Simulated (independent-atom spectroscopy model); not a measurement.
Computed as the mass-weighted sum of elemental attenuation coefficients from the Elam tables.

Q: What fraction of a narrow beam of 20 keV photons passes 0.035 mm of ThTe₃ (density 6.862 g/cm³)?

A: The formula mass is 614.8 g/mol (xraylib weights).

```
element  atoms  mass fraction  μ/ρ (cm²/g)  product
     Th      1         0.3774        93.67    35.35
     Te      3         0.6226        23.41    14.58
```

The sum is μ/ρ = 49.93 cm²/g, so μ = 342.6 cm⁻¹ and the transmission is exp(−μt) = 0.301.
